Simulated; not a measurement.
Bi₂TeSe₂:
```cif
data_Bi6Se6Te3
_chemical_formula_sum 'Bi6 Te3 Se6'
_space_group_name_H-M_alt 'R-3m :H'
_space_group_IT_number 166
_space_group_name_Hall '-R 3 2"'
_cell_length_a 4.28159
_cell_length_b 4.28159
_cell_length_c 31.55716
_cell_angle_alpha 90.000
_cell_angle_beta 90.000
_cell_angle_gamma 120.000
loop_
_atom_site_label
_atom_site_type_symbol
_atom_site_symmetry_multiplicity
_atom_site_Wyckoff_symbol
_atom_site_fract_x
_atom_site_fract_y
_atom_site_fract_z
_atom_site_occupancy
Bi1 Bi 6 c 0.00000 0.00000 0.40109 1
Te1 Te 3 a 0.00000 0.00000 0.00000 1
Se1 Se 6 c 0.00000 0.00000 0.21780 1
```
(The calculation used a cell of 5 atoms; values per cell refer to that cell.)

Relaxed at zero pressure with PBE (plane waves, PAW).

Problem. The volume is lowered by 9 % and shape and atoms relax at that volume. What pressure results, and how do the axes share the change?

Solution. 1.8 GPa; a -0.9 %, b -0.9 %, c -7.3 %; the energy rises by 12 meV/atom.

Problem. The gap sampled on the k-mesh is 0.91 eV before. And after?

Solution. 0.58 eV.

Problem. Give the new structure.

Solution. 
Space group R-3m, hexagonal axes (No. 166); a = b = 4.2432 Å, c = 29.2391 Å, α = β = 90.00°, γ = 120.00°

```json
[
 {"atom": "Bi", "site": "6c", "symmetry": "3m", "x": "0.0000", "y": "0.0000", "z": "0.4056"},
 {"atom": "Te", "site": "3a", "symmetry": "-3m", "x": "0.0000", "y": "0.0000", "z": "0.0000"},
 {"atom": "Se", "site": "6c", "symmetry": "3m", "x": "0.0000", "y": "0.0000", "z": "0.2091"}
]
```

The phase is kept; no other phase was compared at this pressure.

The first step of the workflow began from a Materials Project structure, measured or hypothetical; the Crystallography Open Database files this formula in space group No. 166, but the cells were not matched. Whether it is the stable phase at ambient conditions was not checked. Symmetry was held in the PBE relaxation; its stability against distortions is not shown here. A crystal of weakly bound layers computed without a dispersion correction: the cell and the soft elastic constants depend strongly on that. Scalar-relativistic: spin–orbit coupling is off unless named, which matters more the heavier the elements.

Potentials: the later of the program's two PAW sets.
